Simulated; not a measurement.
## How far is this BP from the hull?

Theory: DFT PBE, scalar-relativistic, plane waves, PAW. All cells share a 420 eV cutoff and Γ-centred k meshes spaced at most about 0.3 Å⁻¹ (about 0.25 or finer for metals, 2π included). No spin polarisation.

The zero of energy is the elements' standard structures at the same level; no fitted shifts are applied. The references include black phosphorus.

All energies are static (0 K, no zero-point motion). Weakly bound directions are ill-defined at this level, which has no dispersion term (Pmmm), and this can change margins and order among such cells. The reference form of P is held partly by dispersion forces, which this level lacks.

The competitors are the elements and 2 reference phases of this chemical system (from databases or known types: B6P, BP), relaxed at the same level; other known phases may be missing.

The candidate was reached from: 3-, 4-connected net, elements by coordination, changed on relaxing.

```cif
data_structure
_symmetry_space_group_name_H-M 'Pmmm'
_symmetry_Int_Tables_number 47
_cell_length_a 3.2230
_cell_length_b 4.9512
_cell_length_c 5.5679
_cell_angle_alpha 90.000
_cell_angle_beta 90.000
_cell_angle_gamma 90.000
_cell_volume 88.85
loop_
_atom_site_label
_atom_site_type_symbol
_atom_site_symmetry_multiplicity
_atom_site_Wyckoff_symbol
_atom_site_fract_x
_atom_site_fract_y
_atom_site_fract_z
_atom_site_occupancy
B1 B 2 s 0.50000 0.00000 0.85172 1
P1 P 2 q 0.00000 0.00000 0.31033 1
```

Task: Where does it stand against these competitors?

Result: Not the lowest form: another structure of the same formula lies lower. Its formation energy is 0.113 eV/atom. The lowest competing phase at this composition is this:

```json
{"phase": "BP", "space group": "F-43m (No. 216)", "source": "Materials Project", "share of atoms": "1.0000", "ΔE_f (eV/atom)": "-0.429"}
```

The candidate lies 0.54 eV/atom above this phase. The candidate matches no cell in the subsets of the Crystallography Open Database and the Materials Project at hand. A phase this far over the hull is unlikely to be made. It holds B–B pairs (shortest 1.65 Å) and P–P pairs (shortest 2.11 Å).
